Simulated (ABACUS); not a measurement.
A self-consistent single point of CdS (P6_3mc, 4 atoms in the cell; from Materials Project mp-672, changed as shown) with ABACUS.

Method: PBE, numerical atomic orbitals TZDP (confined pseudo-atomic orbitals with Gaussian additions; energy shift 0.003 Ry), PseudoDojo 0.5 standard norm-conserving PBE (tails mended) pseudopotentials in ABACUS 3.10.1.

The change in words: volume scaled by 1.01. Reference geometry (P6_3mc):
```xyz
4
Lattice="4.1688 0.0000 0.0000 -2.0844 3.6103 0.0000 0.0000 0.0000 6.7796" Properties=species:S:1:pos:R:3 pbc="T T T"
Cd     2.0844     1.2034     3.3913
Cd     0.0000     2.4069     0.0015
S      2.0844     1.2034     5.9442
S      0.0000     2.4069     2.5544
```

Reference input (self-consistent single point, DFT, PBE, numerical atomic orbitals TZDP (confined pseudo-atomic orbitals with Gaussian additions; energy shift 0.003 Ry), PseudoDojo 0.5 standard norm-conserving PBE (tails mended) pseudopotentials): basis = TZDP numerical atomic orbitals, energy shift 0.003 Ry; KPT = Gamma 5 5 3 0 0 0; basis_type = lcao; ecutwfc = 100 Ry; smearing_method = gaussian; smearing_sigma = 0.000734986 Ry; potentials = PseudoDojo 0.5 standard norm-conserving PBE (tails mended); symmetry = 1; ks_solver = genelpa; scf_nmax = 100; scf_thr = 1.0e-06; mixing_type = broyden. This run's input differs from it in these lines:

```diff
@@ -30,8 +30,8 @@
 LATTICE_CONSTANT
-7.877966
+7.904137
 
 LATTICE_VECTORS
-   0.9999999819    0.0000000000    0.0000000000
-  -0.4999999909    0.8660253055    0.0000000000
-   0.0000000000    0.0000000000    1.6262605131
+   0.9999999588    0.0000000000    0.0000000000
+  -0.4999998599    0.8660251457    0.0000000000
+   0.0000000000    0.0000000000    1.6262604559
 
@@ -43,4 +43,4 @@
 2
-   2.0844220844    1.2034391299    3.3913015164
-  -0.0000020844    2.4068818701    0.0014915164
+   2.0913467580    1.2074367926    3.4025674712
+  -0.0000017580    2.4148772074    0.0014964712
 
@@ -49,4 +49,4 @@
 2
-   2.0844220844    1.2034391299    5.9442352236
-  -0.0000020844    2.4068818701    2.5544252236
+   2.0913467580    1.2074367926    5.9639820628
+  -0.0000017580    2.4148772074    2.5629110628
 # file: KPT
```

The program printed (abridged):

```
 SELF-CONSISTENT
 -------------------------------------------

                  longest orb rcut (Bohr) = 8.1
   longest nonlocal projector rcut (Bohr) = 1.48
                     search radius (Bohr) = 19.2

                          real space grid = [ 54, 54, 81 ]
                                 init_chg = atomic

 LCAO ALGORITHM --------------- ION=   1  ELEC=   1--------------------------------

 Density error is 0.0537314977077
 E_KohnSham     -745.4370001382      -10142.1907019063
 E_Fermi        0.5383966703         7.3252625002

 LCAO ALGORITHM --------------- ION=   1  ELEC=   2--------------------------------

   [... lines left out ...]

   [... 5 blocks of this kind left out ...]

 LCAO ALGORITHM --------------- ION=   1  ELEC=   8--------------------------------

 Density error is 1.16406601121e-06
 E_KohnSham     -745.5164761272      -10143.2720282103
 E_Fermi        0.5615864606         7.6407757838

 LCAO ALGORITHM --------------- ION=   1  ELEC=   9--------------------------------

 Density error is 1.2140528745e-07
 E_KohnSham     -745.5164761271      -10143.2720282102
 E_KS(sigma->0) -745.5164761271      -10143.2720282102
 E_entropy(-TS) -0.0000000000        -0.0000000000
 E_Fermi        0.5615871796         7.6407855669
 charge density convergence is achieved
 final etot is -10143.272028 eV
 EFERMI = 7.6407855669 eV

 STATE ENERGY(eV) AND OCCUPATIONS    NSPIN == 1
   [... 33 lines left out ...]

 TOTAL-FORCE (eV/Angstrom)
                       Cd1        -0.0000546235         0.0000315369        -0.0111813405
                       Cd2         0.0000546235        -0.0000315369        -0.0111813405
                        S1        -0.0000283061         0.0000163425         0.0111813405
                        S2         0.0000283061        -0.0000163425         0.0111813405

 TOTAL-STRESS (KBAR)
        11.2952267667         0.0019155149         0.0000000000
         0.0019155149        11.2974462140         0.0000000000
         0.0000000000         0.0000000000        11.2212143992
 TOTAL-PRESSURE: 11.271296 KBAR

 --------------------------------------------
 !FINAL_ETOT_IS -10143.2720282101545308 eV
 --------------------------------------------
```

The run converged in 9 iterations. Against the reference run the free energy goes down by 2.3 meV/atom and the pressure goes from 1.71 to 1.13 GPa.

The atom-centred basis is finite, which shifts total energies and pressures against plane waves. The structure comes from a collection of computed structures, made at another level of theory; the collection holds predicted forms beside known ones.

Cost on one core: roughly 50 core-seconds.

The atomic orbitals were generated for these runs; they are not ABACUS's published sets and were checked against plane waves on a few crystals only.

“Tails mended”: in these copies of the files the far tail of each local potential was reset to the Coulomb form.
